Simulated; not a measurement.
Geometry optimisation: input, command and trajectory.

```yaml
crystal:
  lattice:
    - [0.0, 3.5000241031, 3.5000241031]
    - [3.5000241031, 0.0, 3.5000241031]
    - [3.5000241031, 3.5000241031, 0.0]
  atoms:
    - { symbol: Zr, position: [0.5, 0.5, 0.5] }
    - { symbol: Zr, position: [0.25, 0.25, 0.25] }
    - { symbol: Zr, position: [0.75, 0.75, 0.75] }
    - { symbol: Cu, position: [0.0, 0.0, 0.0] }
basis:
  ecutwfc: 420
kpoints:
  mp_grid: { grid: [4, 4, 4] }
hamiltonian:
  xc: pbe
scf:
  occupations: { method: gaussian, width: 0.1 }
  lower_state_search: "off"
output:
  forces: true
  stress: true
  eigenvalues: true
relax:
  adjacent_minimum: "off"
  f_tol: 0.04
  max_steps: 70
  cell: { stress_tol: 0.4 }
```

```bash
dft run input.yaml --threads 1 --pin off --max-ram 2560MiB --backend cpu --events-out ev --progress --plain --runs-dir out
```

All numbers below come from DFT PBE, scalar-relativistic, plane waves, PAW.

Of 5 frames 5 are shown, positions in Å and forces in eV/Å; the SCF threshold varies from step to step. Steps run on the plane waves of an earlier cell, with a Pulay correction in the pressure. The basis is chosen afresh for the last frame, the zero of the energies, and at times for earlier ones too; energy and pressure step there, also at an unchanged geometry.

```xyz
4
Lattice="0.0000 3.5000 3.5000 3.5000 0.0000 3.5000 3.5000 3.5000 0.0000" Properties=species:S:1:pos:R:3:forces:R:3 pbc="T T T" step=1 free_energy_over_end_meV_per_atom=33.76 pressure_GPa=-6.42
Zr    3.5000    3.5000    3.5000    0.0000    0.0000    0.0000
Zr    1.7500    1.7500    1.7500    0.0000    0.0000    0.0000
Zr    5.2500    5.2500    5.2500    0.0000    0.0000    0.0000
Cu    0.0000    0.0000    0.0000    0.0000    0.0000    0.0000
4
Lattice="0.0000 3.3294 3.3294 3.3294 0.0000 3.3294 3.3294 3.3294 0.0000" Properties=species:S:1:pos:R:3:forces:R:3 pbc="T T T" step=2 free_energy_over_end_meV_per_atom=32.84 pressure_GPa=8.11
Zr    3.3294    3.3294    3.3294    0.0000    0.0000    0.0000
Zr    1.6647    1.6647    1.6647    0.0000    0.0000    0.0000
Zr    4.9941    4.9941    4.9941    0.0000    0.0000    0.0000
Cu    0.0000    0.0000    0.0000    0.0000    0.0000    0.0000
4
Lattice="0.0000 3.4204 3.4204 3.4204 0.0000 3.4204 3.4204 3.4204 0.0000" Properties=species:S:1:pos:R:3:forces:R:3 pbc="T T T" step=3 free_energy_over_end_meV_per_atom=0.11 pressure_GPa=-0.75
Zr    3.4204    3.4204    3.4204    0.0000    0.0000    0.0000
Zr    1.7102    1.7102    1.7102    0.0000    0.0000    0.0000
Zr    5.1307    5.1307    5.1307    0.0000    0.0000    0.0000
Cu    0.0000    0.0000    0.0000    0.0000    0.0000    0.0000
4
Lattice="0.0000 3.4119 3.4119 3.4119 0.0000 3.4119 3.4119 3.4119 0.0000" Properties=species:S:1:pos:R:3:forces:R:3 pbc="T T T" step=4 free_energy_over_end_meV_per_atom=-0.28 pressure_GPa=-0.04
Zr    3.4119    3.4119    3.4119    0.0000    0.0000    0.0000
Zr    1.7059    1.7059    1.7059    0.0000    0.0000    0.0000
Zr    5.1178    5.1178    5.1178    0.0000    0.0000    0.0000
Cu    0.0000    0.0000    0.0000    0.0000    0.0000    0.0000
4
Lattice="0.0000 3.4119 3.4119 3.4119 0.0000 3.4119 3.4119 3.4119 0.0000" Properties=species:S:1:pos:R:3:forces:R:3 pbc="T T T" step=5 free_energy_over_end_meV_per_atom=0.00 pressure_GPa=-0.03
Zr    3.4119    3.4119    3.4119    0.0000    0.0000    0.0000
Zr    1.7059    1.7059    1.7059    0.0000    0.0000    0.0000
Zr    5.1178    5.1178    5.1178    0.0000    0.0000    0.0000
Cu    0.0000    0.0000    0.0000    0.0000    0.0000    0.0000
```

The start puts this composition into another compound's structure type, which needn't suit it. At the end the space group is Fm-3m (tolerance 0.05 Å).

The k mesh is coarse.

The PBE cell relaxation behind this (4 atoms in its input) took 20 s of wall time on one thread (processor not recorded). The program was a development build.
